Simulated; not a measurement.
One stationary structure of Cr2O3. Space group Ia-3 (No. 206), bixbyite type. These are r2SCAN (plane waves to 500 eV, PAW, scalar-relativistic) values and carry that method's errors.

```cif
data_Cr16O24
_chemical_formula_sum 'Cr16 O24'
_space_group_name_H-M_alt 'P 1'
_space_group_IT_number 1
_cell_length_a 8.03176
_cell_length_b 8.03176
_cell_length_c 8.03176
_cell_angle_alpha 109.471
_cell_angle_beta 109.471
_cell_angle_gamma 109.471
loop_
_space_group_symop_operation_xyz
  'x, y, z'
loop_
_atom_site_label
_atom_site_type_symbol
_atom_site_fract_x
_atom_site_fract_y
_atom_site_fract_z
_atom_site_occupancy
Cr1 Cr 0.50000 0.50000 0.50000 1
Cr2 Cr 0.50000 0.00000 0.00000 1
Cr3 Cr 0.00000 0.00000 0.50000 1
Cr4 Cr 0.00000 0.50000 0.00000 1
Cr5 Cr 0.25000 0.71095 0.46095 1
Cr6 Cr 0.75000 0.78905 0.03905 1
Cr7 Cr 0.46095 0.25000 0.71095 1
Cr8 Cr 0.03905 0.75000 0.78905 1
Cr9 Cr 0.71095 0.46095 0.25000 1
Cr10 Cr 0.78905 0.03905 0.75000 1
Cr11 Cr 0.75000 0.28905 0.53905 1
Cr12 Cr 0.25000 0.21095 0.96095 1
Cr13 Cr 0.53905 0.75000 0.28905 1
Cr14 Cr 0.96095 0.25000 0.21095 1
Cr15 Cr 0.28905 0.53905 0.75000 1
Cr16 Cr 0.21095 0.96095 0.25000 1
O1 O 0.54234 0.77517 0.54820 1
O2 O 0.72697 0.99413 0.95180 1
O3 O 0.77303 0.72483 0.26717 1
O4 O 0.95766 0.50587 0.23283 1
O5 O 0.54820 0.54234 0.77517 1
O6 O 0.95180 0.72697 0.99413 1
O7 O 0.26717 0.77303 0.72483 1
O8 O 0.23283 0.95766 0.50587 1
O9 O 0.77517 0.54820 0.54234 1
O10 O 0.99413 0.95180 0.72697 1
O11 O 0.72483 0.26717 0.77303 1
O12 O 0.50587 0.23283 0.95766 1
O13 O 0.45766 0.22483 0.45180 1
O14 O 0.27303 0.00587 0.04820 1
O15 O 0.22697 0.27517 0.73283 1
O16 O 0.04234 0.49413 0.76717 1
O17 O 0.45180 0.45766 0.22483 1
O18 O 0.04820 0.27303 0.00587 1
O19 O 0.73283 0.22697 0.27517 1
O20 O 0.76717 0.04234 0.49413 1
O21 O 0.22483 0.45180 0.45766 1
O22 O 0.00587 0.04820 0.27303 1
O23 O 0.27517 0.73283 0.22697 1
O24 O 0.49413 0.76717 0.04234 1
```

- Volume per atom = 9.97 Å³
- Band gap = 1.37 eV, indirect (valence top at k = (0.25, 0.25, -0.25), conduction bottom at Γ) (no spin-orbit coupling)
- Magnetic moment = net 1.20 μB/atom, ferromagnetic
- Shortest distances = Cr–O 1.95 Å; O–O 2.57 Å; Cr–Cr 3.03 Å
- k-mesh = 4×4×4

Spin state reached: ferromagnetic (net 1.20 μB/atom), from parallel starting moments; other spin orders were not run from this start. Real Cr2O3 is an antiferromagnetic insulator. No Hubbard U is applied.

The run could not lose the symmetry of its start.

The first start was generated by placing the elements on the sites of a structure type. Materials Project lists a structure of Cr2O3 in the same space group, Ia-3 (No. 206); the sites were not compared with it, nor with measured phases. Known forms of Cr2O3 include space group No. 167.
